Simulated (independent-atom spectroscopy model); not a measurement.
X-ray reflectivity of MgO / CaF₂ / GaN / WO₃ / Al₂O₃

Calculated: specular X-ray reflectivity by Parratt recursion with Névot-Croce roughness and Henke factors; no beam divergence or background; θ is the grazing angle of incidence, not 2θ. Photon energy 10000 eV; layers from the top.

```csv
layer,density (g/cm³),thickness (nm),roughness of its top (nm)
MgO,3.13,9.87,0.17
CaF₂,2.78,7.03,0.77
GaN,5.81,4.03,0.65
WO₃,6.49,4.32,0.65
Al₂O₃,3.95,substrate,0.99
```

(θ (°), log₁₀ R): (0.080, 0.00), (0.110, 0.00), (0.140, -0.01), (0.170, -0.01), (0.200, -0.03), (0.230, -0.27), (0.260, -0.80), (0.290, -0.68), (0.320, -1.00), (0.350, -1.82), (0.380, -2.68), (0.410, -1.99), (0.440, -2.00), (0.470, -2.26), (0.500, -2.56), (0.530, -2.81), (0.560, -3.18), (0.590, -3.36), (0.620, -2.95), (0.650, -2.75), (0.680, -2.82), (0.710, -3.17), (0.740, -3.96), (0.770, -4.09), (0.800, -3.53), (0.830, -3.37), (0.860, -3.39), (0.890, -3.50), (0.920, -3.70), (0.950, -4.03), (0.980, -4.34), (1.010, -4.11), (1.040, -3.86), (1.070, -3.80), (1.100, -3.94), (1.130, -4.27), (1.160, -4.64), (1.190, -4.49), (1.220, -4.26), (1.250, -4.18), (1.280, -4.22), (1.310, -4.36), (1.340, -4.55), (1.370, -4.73), (1.400, -4.76), (1.430, -4.66), (1.460, -4.58), (1.490, -4.58), (1.520, -4.68), (1.550, -4.83)

The reflectivity stays below one half from 0.26° on. Away from its ends the grid shows 7 minima deeper than 0.02 in log₁₀ R, and log₁₀ R is -4.8 at 1.55°.
